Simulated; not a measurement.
An elastic tensor (GPa, Voigt order, standard axes) from plane-wave PAW PBEsol:

```
 110  49.2  49.2   0.0   0.0   0.0
49.2   110  49.2   0.0   0.0   0.0
49.2  49.2   110   0.0   0.0   0.0
 0.0   0.0   0.0  55.0   0.0   0.0
 0.0   0.0   0.0   0.0  55.0   0.0
 0.0   0.0   0.0   0.0   0.0  55.0
```

Which compound is it?
A. AsRu, CsCl type
B. BN, zinc blende
C. LaN, zinc blende
D. GaAs, zinc blende

D, GaAs, zinc blende

Space group F-43m (zinc blende). The cell was relaxed with PBEsol under the symmetry of its start.

Potentials: the earlier of the program's two PAW sets. The files were generated under PBE; for other functionals the program regenerates the frozen cores, and for LDA and PBEsol the local potential too.
